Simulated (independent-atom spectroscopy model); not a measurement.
# X-ray reflectivity of BaTiO₃ / MgO

Calculated: specular X-ray reflectivity by Parratt recursion with Névot-Croce roughness and Henke factors; no beam divergence or background; θ is the grazing angle of incidence, not 2θ. Photon energy 8047.8 eV; layers from the top.

```
 layer  density (g/cm³)  thickness (nm)  roughness of its top (nm)
BaTiO₃             5.68            2.63                       0.56
   MgO             3.58       substrate                       0.71
```

(θ (°), log₁₀ R): (0.100, -0.03), (0.150, -0.04), (0.200, -0.06), (0.250, -0.09), (0.300, -0.75), (0.350, -1.19), (0.400, -1.47), (0.450, -1.68), (0.500, -1.86), (0.550, -2.02), (0.600, -2.16), (0.650, -2.30), (0.700, -2.43), (0.750, -2.56), (0.800, -2.69), (0.850, -2.81), (0.900, -2.94), (0.950, -3.06), (1.000, -3.19), (1.050, -3.32), (1.100, -3.45), (1.150, -3.58), (1.200, -3.71), (1.250, -3.85), (1.300, -3.98), (1.350, -4.12), (1.400, -4.26), (1.450, -4.40), (1.500, -4.53), (1.550, -4.66), (1.600, -4.78), (1.650, -4.90), (1.700, -5.01), (1.750, -5.11), (1.800, -5.20), (1.850, -5.29), (1.900, -5.37), (1.950, -5.45), (2.000, -5.52), (2.050, -5.60)

The reflectivity stays below one half from 0.3° on. Away from its ends the grid shows no minima deeper than 0.02 in log₁₀ R, and log₁₀ R is -5.6 at 2.05°.
